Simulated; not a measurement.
HfCl$_{4}$:
```
CELL_PARAMETERS angstrom
      6.12488     0.00000     0.00000
      0.00000     7.13416     0.00000
     -1.97142     0.00000     5.70949
ATOMIC_POSITIONS crystal
  Hf 0.50000 0.66628 0.75000
  Hf 0.50000 0.33372 0.25000
  Cl 0.26685 0.38936 0.50445
  Cl 0.73315 0.61064 0.49555
  Cl 0.73315 0.38936 0.99555
  Cl 0.26685 0.61064 0.00445
  Cl 0.23902 0.12950 0.01234
  Cl 0.76098 0.87050 0.98766
  Cl 0.76098 0.12950 0.48766
  Cl 0.23902 0.87050 0.51234
```

Tensor components refer to the Cartesian frame of this cell.

Task: Give the high-frequency dielectric tensor and the Born effective charge tensors of the independent atoms from DFPT, the unnamed program at the LDA level (PAW).

Result: 
ε∞:
```
 3.44   0.00  -0.01
 0.00   3.62   0.00
-0.01   0.00   3.89
```
Z* of atom 1 (Hf), rows: field, columns: displacement, in e:
```
 3.34   0.00  -0.18
 0.00   3.93   0.00
-0.20   0.00   4.82
```
Z* of atom 3 (Cl), rows: field, columns: displacement, in e:
```
-0.97   0.05   0.47
 0.04  -0.87  -0.58
 0.53  -0.73  -1.40
```
Z* of atom 7 (Cl), rows: field, columns: displacement, in e:
```
-0.70  -0.47  -0.39
-0.55  -1.09  -0.64
-0.43  -0.56  -1.01
```

Space group P2/c. The workflow started from a Materials Project entry (that database holds measured and hypothetical structures alike); the Crystallography Open Database files this formula in space group No. 13, but the cells were not matched. Its standing as an ambient phase is unchecked. The cell was relaxed with LDA under the symmetry of its start; phonons on a q-mesh show no instability. No spin polarisation was allowed. A crystal of weakly bound chains computed without a dispersion correction: the cell and the soft elastic constants depend strongly on that. Scalar-relativistic: spin–orbit coupling is off unless named, which matters more the heavier the elements.

Potentials: the later of the program's two PAW sets.
